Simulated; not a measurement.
A plane-wave DFT run (scalar-relativistic PAW potentials unless the input names others): input and command.

```yaml
crystal:
  lattice:
    - [-3.23333356, 3.23333356, 0.0]
    - [-3.23333356, 0.0, 3.23333356]
    - [0.0, 3.23333356, 3.23333356]
  atoms:
    - { symbol: Tl, position: [0.0, 0.0, 0.0] }
    - { symbol: Tl, position: [0.5, 0.0, 0.0] }
    - { symbol: Tl, position: [0.0, 0.5, 0.0] }
    - { symbol: Tl, position: [0.0, 0.0, 0.5] }
    - { symbol: Al, position: [0.5, 0.5, 0.0] }
    - { symbol: Al, position: [0.5, 0.0, 0.5] }
    - { symbol: Al, position: [0.0, 0.5, 0.5] }
    - { symbol: Al, position: [0.5, 0.5, 0.5] }
basis:
  ecutwfc: 420
kpoints:
  mp_grid: { grid: [8, 8, 8] }
hamiltonian:
  xc: pbe
scf:
  occupations: { method: gaussian, width: 0.1 }
  max_iter: 50
output:
  forces: true
  eigenvalues: true
  stress: true
```

```bash
dft run input.yaml --threads 1 --pin off --max-ram 2560MiB --backend cpu --events-out ev --progress --plain --runs-dir out
```

Abridged log:
```
Basis set: ecut = 420 eV, 1363 PW (Γ), exchange–correlation on 64×64×64 points (8 copies of the dense FFT grid, shifted against one another)
Bands: 40, of which v1, the nominal top of the filled ones, is band 32 counted from 1 (31 counted from 0)
Symmetry: 48 space group operations
k-points: 29 of 512
SCF iter   1: F=—  HF=-47840.435624 eV  |F-HF|=—  |Δ(HF+E_count)|=         —  Δρ=2.89e-2  dr2=8.01e-1  ethr=1.77e-3  ⟨swp⟩=20.3  Hψ=12110  notcnv=0  defer=6
SCF iter   2: F=—  HF=-47840.243646 eV  |F-HF|=—  |Δ(HF+E_count)|=   1.92e-1  Δρ=1.63e-2  dr2=2.35e-1  ethr=1.25e-3  ⟨swp⟩=4.0  Hψ=2161  notcnv=0  defer=61
SCF iter   3: F=—  HF=-47840.205565 eV  |F-HF|=—  |Δ(HF+E_count)|=   3.81e-2  Δρ=3.01e-3  dr2=8.25e-3  ethr=3.67e-4  ⟨swp⟩=4.5  Hψ=2748  notcnv=0  defer=61
SCF iter   4: F=—  HF=-47840.206052 eV  |F-HF|=—  |Δ(HF+E_count)|=   4.87e-4  Δρ=6.35e-4  dr2=2.26e-4  ethr=1.29e-5  ⟨swp⟩=4.4  Hψ=3196  notcnv=0  defer=61
SCF iter   5: F=—  HF=-47840.206252 eV  |F-HF|=—  |Δ(HF+E_count)|=   1.99e-4  Δρ=1.38e-4  dr2=9.73e-6  ethr=3.54e-7  ⟨swp⟩=5.2  Hψ=3431  notcnv=0  defer=61
SCF iter   6: F=—  HF=-47840.205961 eV  |F-HF|=—  |Δ(HF+E_count)|=   2.91e-4  Δρ=3.07e-5  dr2=5.06e-7  ethr=1.52e-8  ⟨swp⟩=4.9  Hψ=3424  notcnv=0  defer=61
SCF iter   7: F=-47840.205961 eV  HF=-47840.205961 eV  |F-HF|=2.26e-10  |Δ(HF+E_count)|=   6.98e-9  Δρ=2.75e-6  dr2=3.65e-9  ethr=1.56e-10  ⟨swp⟩=34.3  Hψ=15120  notcnv=0
SCF 1 converged in 7 iterations: F = -47840.205961 eV  dr2 = 3.65e-9
SCF converged after 7 iterations
Free energy (F): -47840.205961 eV
Harris-Foulkes:  -47840.205961 eV  (|F-HF|=2.26e-10)
Internal energy: -47840.180225 eV  (E = F + TS)
E sigma→0 (E₀):  -47840.193093 eV
Entropy (-TS):   -0.025736 eV (-3.217 meV/atom)
Fermi energy:    32.784959 eV
--- Forces (eV/Å), atoms counted from 1 ---
  atom   1  Tl     0.00000000     0.00000000     0.00000000
  atom   2  Tl     0.00000000     0.00000000     0.00000000
  atom   3  Tl     0.00000000     0.00000000     0.00000000
  atom   4  Tl     0.00000000     0.00000000     0.00000000
  atom   5  Al     0.00000000     0.00000000     0.00000000
  atom   6  Al     0.00000000     0.00000000     0.00000000
  atom   7  Al     0.00000000     0.00000000     0.00000000
  atom   8  Al     0.00000000     0.00000000     0.00000000
--- Stress (GPa, compression-positive) ---
      575.990477       0.000000       0.000000
        0.000000     575.990477       0.000000
        0.000000       0.000000     575.990477
  P = ⅓ Tr σ = 575.9905 GPa (5759.905 kbar)
```

Question: The run was meant for a cell not far from equilibrium. What is wrong with this input?

Answer: The fault is a lattice far too small (lattice vectors times 0.700). Setting it back cures it. The run converged all the same, with an energy at zero smearing 10.5 eV/atom above the reference's, pressure 575.99 GPa, largest force 0.000 eV/Å, no gap on the mesh, so convergence alone doesn't show that an input is right. A reference run of the cell with lattice vectors -4.6190 4.6190 0.0000; -4.6190 0.0000 4.6190; 0.0000 4.6190 4.6190 Å and the atoms in their places converged, and the end of its own relaxation has pressure -0.04 GPa, largest force 0.000 eV/Å, no gap on the mesh.

It took 4.2 s on 1 thread of Intel(R) Xeon(R) 6975P-C (Granite Rapids), with other jobs on the host, peak memory 0.4 GiB.